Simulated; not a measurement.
Monolayer Y$_{2}$CS$_{2}$ (M2XT2 MXene (fcc sites)-type, P-3m1 in the vacuum cell, 5 atoms) under equal strain ε along x and y, atoms relaxed, plane-wave PAW r²SCAN+D4. Strained cells keep size and symmetry, so buckling is not allowed; words on stability below refer to the unstrained layer.

```json
[
 {"ε (%)": "-4", "tension xx (N/m)": "-2.71"},
 {"ε (%)": "-2", "tension xx (N/m)": "-1.33"},
 {"ε (%)": "0", "tension xx (N/m)": "0.00"},
 {"ε (%)": "2", "tension xx (N/m)": "?"},
 {"ε (%)": "4", "tension xx (N/m)": "3.07"}
]
```

**Question.** Fit the shown tensions and predict the withheld one.

**Answer.** A parabola gives σ = 0.03 + 72.0ε + (97)ε² N/m, whose slope estimates C11 + C12. At ε = 0.02 that is 1.51 N/m. The run itself gave 1.70 N/m, well off the smooth curve. The layer is a metal, run on a single 18×18 k-mesh with 0.05 eV Gaussian smearing: the miss may come from the mesh or from bands that cross the Fermi level under strain, which these runs don't tell apart. Take the slope as rough and the curvature as unsettled.

The layer was typed in or built on a layer type; whether it exists free-standing was not checked. The cell was relaxed with r²SCAN+D4 under the symmetry of its start; whether a distortion lowers the energy is not shown. No spin polarisation was allowed.

Potentials: the later of the program's two PAW sets.
